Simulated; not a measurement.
A run. Input:

Input:
```yaml
crystal:
  lattice:
    - [2.9688518546, 0.0, 0.0]
    - [-1.4844259273, 2.5711011262, 0.0]
    - [0.0, 0.0, 35.0]
  periodic: [true, true, false]
  atoms:
    - { symbol: O, position: [0.3333333333, 0.6666666667, 0.4367717292] }
    - { symbol: Ti, position: [0.6666666667, 0.3333333333, 0.4626666283] }
    - { symbol: C, position: [0.0, 0.0, 0.5] }
    - { symbol: Ti, position: [0.3333333333, 0.6666666667, 0.5373333717] }
    - { symbol: O, position: [0.6666666667, 0.3333333333, 0.5632282708] }
kpoints:
  mp_grid: { grid: [12, 12, 1] }
basis: { xc_grid: 2 }
hamiltonian:
  xc: pbe
  pseudopotentials: { kind: paw }
scf:
  occupations: { method: gaussian, width: 0.005 }
relax:
  f_tol: 0.005
  max_steps: 150
output:
  eigenvalues: true
  stress: true
  write_potential: true
  volumetric_format: []
```

Output (shortened):

```
WARN output.stress: scf.convergence.dr2_threshold = 2.5e-8 eV (the default of a walk held to its f_tol) is looser than the 5e-10 eV advised for a printed …
Pseudopotential: O, paw, valence charge 6
Pseudopotential: Ti, paw, valence charge 12
Pseudopotential: C, paw, valence charge 4
Functional definition: PBE
Crystal: 5 atoms, lattice volume = 267.163 Å³
Basis set: ecut = 420 eV, 5097 PW (Γ), exchange–correlation on 40×40×480 points (8 copies of the dense FFT grid, shifted against one another)
Bands: 25, of which v1, the nominal top of the filled ones, is band 20 counted from 1 (19 counted from 0)
Symmetry: 12 space group operations
Space group: P-3m1 (ITA 164), of the structure as read, at distance tolerance 6.4e-5 Å
k-points: 19 of 144
SCF iter   1: F=—  HF=-6390.336604 eV  |F-HF|=—  |Δ(HF+E_count)|=         —  Δρ=2.85e-3  dr2=2.93e-2  ethr=1.77e-3  ⟨swp⟩=11.0  Hψ=3256  notcnv=0
preconditioner: auto → Resta (q_TF=auto, 1.988 Å⁻¹)
SCF iter   2: F=—  HF=-6390.331637 eV  |F-HF|=—  |Δ(HF+E_count)|=   4.97e-3  Δρ=1.72e-3  dr2=8.50e-3  ethr=7.32e-5  ⟨swp⟩=3.4  Hψ=1198  notcnv=0  defer=19
SCF iter   3: F=—  HF=-6390.331572 eV  |F-HF|=—  |Δ(HF+E_count)|=   6.50e-5  Δρ=1.37e-3  dr2=5.99e-3  ethr=2.13e-5  ⟨swp⟩=3.6  Hψ=991  notcnv=0  defer=19
SCF iter   4: F=—  HF=-6390.331324 eV  |F-HF|=—  |Δ(HF+E_count)|=   2.48e-4  Δρ=2.71e-4  dr2=2.74e-4  ethr=1.50e-5  ⟨swp⟩=2.7  Hψ=872  notcnv=0  defer=19
SCF iter   5: F=—  HF=-6390.331418 eV  |F-HF|=—  |Δ(HF+E_count)|=   9.37e-5  Δρ=2.07e-4  dr2=1.99e-4  ethr=6.85e-7  ⟨swp⟩=3.7  Hψ=1210  notcnv=0  defer=19
SCF iter   6: F=—  HF=-6390.331388 eV  |F-HF|=—  |Δ(HF+E_count)|=   3.01e-5  Δρ=5.52e-5  dr2=7.73e-6  ethr=4.96e-7  ⟨swp⟩=2.5  Hψ=726  notcnv=0  defer=19
SCF iter   7: F=—  HF=-6390.331387 eV  |F-HF|=—  |Δ(HF+E_count)|=   4.93e-7  Δρ=1.64e-5  dr2=8.46e-7  ethr=1.93e-8  ⟨swp⟩=3.4  Hψ=1008  notcnv=0  defer=19
iter 8 did not close the SCF: its close was put off until two iterations running show no level that it waits for move by more than its bar …
SCF iter   8: F=-6390.331387 eV  HF=-6390.331387 eV  |F-HF|=5.75e-9  |Δ(HF+E_count)|=   2.90e-7  Δρ=4.26e-6  dr2=3.40e-8  ethr=1.56e-9  ⟨swp⟩=24.1  Hψ=5346  notcnv=0
iter 9 did not close the SCF: its close was put off until two iterations running show no level that it waits for move by more than its bar …
SCF iter   9: F=-6390.331387 eV  HF=-6390.331387 eV  |F-HF|=5.28e-10  |Δ(HF+E_count)|=   1.18e-8  Δρ=9.68e-7  dr2=2.06e-9  ethr=8.50e-11  ⟨swp⟩=10.5  Hψ=4014  notcnv=0
SCF iter  10: F=-6390.331387 eV  HF=-6390.331387 eV  |F-HF|=1.55e-11  |Δ(HF+E_count)|=   1.49e-9  Δρ=1.78e-7  dr2=8.20e-11  ethr=5.15e-12  ⟨swp⟩=9.7  Hψ=3675  notcnv=0
SCF 1 converged in 10 iterations: F = -6390.331387 eV  dr2 = 8.20e-11
relax step   1: F+E_penalty+E_count = -6390.33138747 eV  Δ(F+E_penalty+E_count) = +0.000e0 eV  max|allowed force component| = 5.107e-1 eV/Å  Δτ_max = 0.0000 Å  (10 SCF iters, dr2 threshold 6.25e-7 eV, accepted)
Crystal: 5 atoms, lattice volume = 267.163 Å³
iter 1 solved again at ethr=6.56e-5 eV; its pass at ethr=3.10e-3 eV (dr2=2.63e-2 eV) is discarded
SCF iter   1: F=—  HF=-6390.352730 eV  |F-HF|=—  |Δ(HF+E_count)|=         —  Δρ=2.28e-3  dr2=2.59e-2  ethr=6.56e-5  ⟨swp⟩=2.5  Hψ=1831  notcnv=0  defer=19
preconditioner: auto → Resta (q_TF=auto, 1.988 Å⁻¹)
SCF iter   2: F=—  HF=-6390.347951 eV  |F-HF|=—  |Δ(HF+E_count)|=   4.78e-3  Δρ=1.63e-3  dr2=8.62e-3  ethr=6.48e-5  ⟨swp⟩=2.8  Hψ=892  notcnv=0  defer=19
SCF iter   3: F=—  HF=-6390.346796 eV  |F-HF|=—  |Δ(HF+E_count)|=   1.15e-3  Δρ=7.65e-4  dr2=2.53e-3  ethr=2.15e-5  ⟨swp⟩=2.6  Hψ=864  notcnv=0  defer=19
SCF iter   4: F=—  HF=-6390.346459 eV  |F-HF|=—  |Δ(HF+E_count)|=   3.37e-4  Δρ=3.45e-4  dr2=4.71e-4  ethr=6.31e-6  ⟨swp⟩=2.9  Hψ=892  notcnv=0  defer=19
SCF iter   5: F=—  HF=-6390.346405 eV  |F-HF|=—  |Δ(HF+E_count)|=   5.44e-5  Δρ=1.23e-4  dr2=2.40e-5  ethr=1.18e-6  ⟨swp⟩=3.2  Hψ=948  notcnv=0  defer=19
SCF iter   6: F=-6390.346409 eV  HF=-6390.346410 eV  |F-HF|=4.97e-7  |Δ(HF+E_count)|=   4.73e-6  Δρ=3.37e-5  dr2=1.81e-6  ethr=4.08e-8  ⟨swp⟩=26.0  Hψ=6356  notcnv=0
SCF 2 converged in 6 iterations: F = -6390.346409 eV  dr2 = 1.81e-6
  Residual-converged pass: ⟨swp⟩=1.0  Hψ=551  notcnv=0  max |occ|·‖R‖ = 7.0e-9 eV (tolerance 1.0e-8 eV)  dr2=1.81e-6  dr2_onsite=9.94e-8  max |Δocc| = 4.4e-109
relax step   2: F+E_penalty+E_count = -6390.34640903 eV  Δ(F+E_penalty+E_count) = -1.502e-2 eV  max|allowed force component| = 2.323e-1 eV/Å  Δτ_max = 0.0356 Å  (6 SCF iters, dr2 threshold 1.63e-5 eV, accepted)
Crystal: 5 atoms, lattice volume = 267.163 Å³
SCF iter   1: F=—  HF=-6390.348183 eV  |F-HF|=—  |Δ(HF+E_count)|=         —  Δρ=4.92e-4  dr2=6.11e-4  ethr=1.32e-5  ⟨swp⟩=2.7  Hψ=1098  notcnv=0  defer=19
preconditioner: auto → Resta (q_TF=auto, 1.988 Å⁻¹)
SCF iter   2: F=—  HF=-6390.348132 eV  |F-HF|=—  |Δ(HF+E_count)|=   5.08e-5  Δρ=2.08e-4  dr2=2.50e-4  ethr=1.53e-6  ⟨swp⟩=3.5  Hψ=1195  notcnv=0  defer=19
SCF iter   3: F=—  HF=-6390.348100 eV  |F-HF|=—  |Δ(HF+E_count)|=   3.15e-5  Δρ=1.34e-4  dr2=4.64e-5  ethr=6.24e-7  ⟨swp⟩=2.9  Hψ=858  notcnv=0  defer=19
SCF iter   4: F=—  HF=-6390.348095 eV  |F-HF|=—  |Δ(HF+E_count)|=   5.64e-6  Δρ=6.14e-5  dr2=1.12e-5  ethr=1.16e-7  ⟨swp⟩=3.2  Hψ=911  notcnv=0  defer=19
SCF iter   5: F=—  HF=-6390.348094 eV  |F-HF|=—  |Δ(HF+E_count)|=   8.77e-7  Δρ=4.24e-5  dr2=4.94e-6  ethr=8.43e-9  ⟨swp⟩=23.4  Hψ=5972  notcnv=0
SCF iter   6: F=-6390.348093 eV  HF=-6390.348093 eV  |F-HF|=1.96e-8  |Δ(HF+E_count)|=   7.45e-7  Δρ=6.27e-6  dr2=1.29e-7  ethr=8.43e-9  ⟨swp⟩=17.1  Hψ=5005  notcnv=0
SCF 3 converged in 6 iterations: F = -6390.348093 eV  dr2 = 1.29e-7
relax step   3: F+E_penalty+E_count = -6390.34809293 eV  Δ(F+E_penalty+E_count) = -1.684e-3 eV  max|allowed force component| = 4.684e-2 eV/Å  Δτ_max = 0.0052 Å  (6 SCF iters, dr2 threshold 3.37e-6 eV, accepted)
Crystal: 5 atoms, lattice volume = 267.163 Å³
SCF iter   1: F=—  HF=-6390.348077 eV  |F-HF|=—  |Δ(HF+E_count)|=         —  Δρ=1.46e-4  dr2=5.09e-5  ethr=1.32e-6  ⟨swp⟩=2.0  Hψ=1049  notcnv=0  defer=19
preconditioner: auto → Resta (q_TF=auto, 1.988 Å⁻¹)
SCF iter   2: F=—  HF=-6390.348167 eV  |F-HF|=—  |Δ(HF+E_count)|=   9.07e-5  Δρ=7.80e-5  dr2=3.22e-5  ethr=1.27e-7  ⟨swp⟩=3.6  Hψ=1134  notcnv=0  defer=19
SCF iter   3: F=—  HF=-6390.348163 eV  |F-HF|=—  |Δ(HF+E_count)|=   4.18e-6  Δρ=4.09e-5  dr2=2.90e-6  ethr=8.05e-8  ⟨swp⟩=2.7  Hψ=739  notcnv=0  defer=19
SCF iter   4: F=—  HF=-6390.348163 eV  |F-HF|=—  |Δ(HF+E_count)|=   4.00e-8  Δρ=2.01e-5  dr2=1.10e-6  ethr=7.26e-9  ⟨swp⟩=3.2  Hψ=1002  notcnv=0  defer=19
SCF iter   5: F=—  HF=-6390.348163 eV  |F-HF|=—  |Δ(HF+E_count)|=   1.08e-7  Δρ=7.84e-6  dr2=1.61e-7  ethr=2.76e-9  ⟨swp⟩=2.7  Hψ=778  notcnv=0  defer=19
SCF iter   6: F=-6390.348163 eV  HF=-6390.348163 eV  |F-HF|=2.59e-8  |Δ(HF+E_count)|=   1.93e-8  Δρ=1.93e-6  dr2=1.20e-8  ethr=3.43e-10  ⟨swp⟩=18.8  Hψ=4787  notcnv=0
SCF 4 converged in 6 iterations: F = -6390.348163 eV  dr2 = 1.20e-8
relax step   4: F+E_penalty+E_count = -6390.34816317 eV  Δ(F+E_penalty+E_count) = -7.024e-5 eV  max|allowed force component| = 2.933e-4 eV/Å  Δτ_max = 0.0016 Å  (6 SCF iters, dr2 threshold 1.37e-7 eV, accepted)
Crystal: 5 atoms, lattice volume = 267.163 Å³
iter 1 solved again at ethr=3.49e-11 eV; its pass at ethr=3.10e-3 eV (dr2=1.40e-8 eV) is discarded
SCF iter   1: F=—  HF=-6390.348115 eV  |F-HF|=—  |Δ(HF+E_count)|=         —  Δρ=2.14e-6  dr2=1.35e-8  ethr=3.49e-11  ⟨swp⟩=1.0  Hψ=1406  notcnv=0
preconditioner: auto → Resta (q_TF=auto, 1.988 Å⁻¹)
SCF iter   2: F=-6390.348163 eV  HF=-6390.348163 eV  |F-HF|=6.96e-9  |Δ(HF+E_count)|=   4.81e-5  Δρ=1.77e-6  dr2=1.04e-8  ethr=3.39e-11  ⟨swp⟩=14.6  Hψ=4592  notcnv=0
SCF 5 converged in 2 iterations: F = -6390.348163 eV  dr2 = 1.04e-8
relax step   5: F+E_penalty+E_count = -6390.34816317 eV  Δ(F+E_penalty+E_count) = +3.200e-9 eV  max|allowed force component| = 2.970e-4 eV/Å  Δτ_max = 0.0000 Å  (2 SCF iters, accepted)
WARN: The output density's exchange-correlation potential varies sharply where the density is thin …
the relaxation is at rest under the 12 symmetry operations that the run kept from its start: a minimum is not shown …
SCF converged after 2 iterations
Stability not checked: this state was not tested for a lower state beside it, because too few of the mixer's solves of this state at the end of the SCF gave a …
Free energy (F): -6390.348163 eV
Harris-Foulkes:  -6390.348163 eV  (|F-HF|=6.96e-9)
Internal energy: -6390.348163 eV  (E = F + TS)
E sigma→0 (E₀):  -6390.348163 eV
Fermi energy:    -5.770781 eV
--- Per-component energies (eV) ---
  E_band       = -1039.907528
  E_kinetic    = 988.484691
  E_local      = -132027.107377  (includes V_loc(G=0)·N_el)
  E_nonlocal   = 130.763286
  E_hartree    = 65389.245110
  E_xc         = -394.438561
  E_vxc        = -496.956370  (∫ρ·V_xc dr)
  E_paw        = -2506.525228  (= ΣΔE_a)
  E_vpaw       = -413.606968  (= ΣTr[D̂ρ^β])
  E_aug_tail   = 0.005247  (compensation charges beyond the density's cutoff)
  E_ewald      = 62029.224670
  E_smearing   =  0.000000  (= −TS)
  E_closure    = 0.000000  (closes the sum)
  Σ components = -6390.348163   (vs F -6390.348163, Δ=0.00e0)
  [band-id]    e_kinetic+e_local+e_nonlocal+2·e_hartree+e_vxc+e_vpaw+e_augmentation_tail = -1039.927272   (vs E_band -1039.907528, Δ=-1.97e-2)
--- Forces (eV/Å), atoms counted from 1 ---
  atom   1  O      0.00000000     0.00000000     0.00006763
  atom   2  Ti     0.00000000     0.00000000    -0.00029704
  atom   3  C      0.00000000     0.00000000     0.00000000
  atom   4  Ti     0.00000000     0.00000000     0.00029704
  atom   5  O      0.00000000     0.00000000    -0.00006763
  max |Σ_I F_I| component: 5.55e-17 eV/Å
--- 2D stress c σ (N/m, compression-positive) ---
        7.582238       0.000000       0.000000
        0.000000       7.582238       0.000000
        0.000000       0.000000       0.000000
  P = ½ c Tr σ = 7.5822 N/m
--- Band table (eV; the first three rows and the last of 19) ---
  k-point 0: bands = ["-63.5112", "-63.4841", "-39.8940", "-39.6869", "-39.5348", "-39.5348", "-39.5200", "-39.5200", "-24.8721", "-24.7879", "-17.1448", "-11.9641", "-10.9113", "-10.9113", "-10.5752", "-10.5662", "-10.5662", "-7.1617", "-5.8514", "-5.8514", …
  k-point 1: bands = ["-63.5058", "-63.4795", "-39.8825", "-39.6901", "-39.5680", "-39.5592", "-39.5443", "-39.5264", "-24.8262", "-24.7515", "-17.1046", "-11.8709", "-11.0607", "-10.8560", "-10.7466", "-10.5327", "-10.3494", "-7.0356", "-6.6300", "-6.3254", …
  k-point 2: bands = ["-63.4908", "-63.4669", "-39.8506", "-39.7335", "-39.6703", "-39.6178", "-39.5693", "-39.5447", "-24.7080", "-24.6568", "-16.9718", "-11.6679", "-11.1821", "-11.0547", "-10.7150", "-10.4509", "-10.0149", "-7.8429", "-7.0207", "-6.8965", …
  k-point 18: bands = ["-63.4125", "-63.4125", "-39.9812", "-39.9812", "-39.9015", "-39.8394", "-39.6401", "-39.6401", "-24.2690", "-24.2690", "-15.5691", "-11.3941", "-11.3881", "-10.8790", "-10.8790", "-10.0173", "-10.0173", "-9.1911", "-8.9076", "-8.9076", …
--- Relaxed structure (5 steps of the walk, 5 accepted, 0 SCFs on fresh bases) ---
  F+E_penalty+E_count = -6390.34816317 eV   max|allowed force component| = 2.970e-4 eV/Å
  cell:  # Å, volume = 267.1626 Å³
    - [2.96885185462532, 0.0, 0.0]
    - [-1.48442592731266, 2.571101126178072, 0.0]
    - [0.0, 0.0, 35.0]
  atoms:
    - { symbol: O, position: [0.33333333333333326, 0.6666666666666665, 0.43571301056168654] }
    - { symbol: Ti, position: [0.6666666666666665, 0.33333333333333326, 0.46245385171205894] }
    - { symbol: C, position: [0.0, 0.0, 0.49999999999999994] }
    - { symbol: Ti, position: [0.33333333333333326, 0.6666666666666665, 0.5375461482879408] }
    - { symbol: O, position: [0.6666666666666665, 0.33333333333333326, 0.5642869894383133] }
```

Cost: about 60 core-seconds (a rough figure) on shared cores.

This run is a variant of the relaxed cell: strain -2 % along x, -2 % along y, atoms relaxed.

The layer was typed in or built on a layer type; whether it exists free-standing was not checked. The strained cell keeps its size and symmetry.

Potentials: the later of the program's two PAW sets.

The program is a plane-wave DFT code.
